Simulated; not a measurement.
Starting cell, TlI (CsCl type):

```
CELL_PARAMETERS angstrom
      4.13681     0.00000     0.00000
      0.00000     4.13681     0.00000
      0.00000     0.00000     4.13681
ATOMIC_POSITIONS crystal
  Tl 0.00000 0.00000 0.00000
  I  0.50000 0.50000 0.50000
```

Scan: atom 2 (I, nearest neighbour Tl at 3.583 Å; its periodic images, 4.1 Å or more away, move with it) is displaced along Cartesian [111], direction (0.577, 0.577, 0.577) in Cartesian axes, by s. The other atoms stay.

Calculation: PBEsol (plane waves to 420 eV, PAW, scalar-relativistic). k mesh 7×7×7 (Γ-centred), Fermi-Dirac smearing 0.05 eV. F∥ is the force on the atom along that direction. Spin-orbit coupling is left out, though I and Tl are heavy. TlI was relaxed with its symmetry unable to fall.

```
s (Å)   F∥ (eV/Å)
------  ---------
-0.720      1.236
-0.576      0.655
-0.432      0.321
-0.288      0.140
-0.144      0.049
0.000       0.000
0.144      -0.049
0.288      -0.140
0.432      -0.321
0.576      -0.655
0.720      -1.236
```

### Question
What is the force constant k = d²E/ds² of this move at s = 0?

### Answer
0.30 eV/Å². The forces along the line at the two nearest points give (0.049 − (-0.049)) / (2·0.144) = 0.34 eV/Å²; the next pair corrects for the finite step.

(A displaced cell: forces are minus the slopes of the energy, force constants its curvatures, and phonons follow from these.)
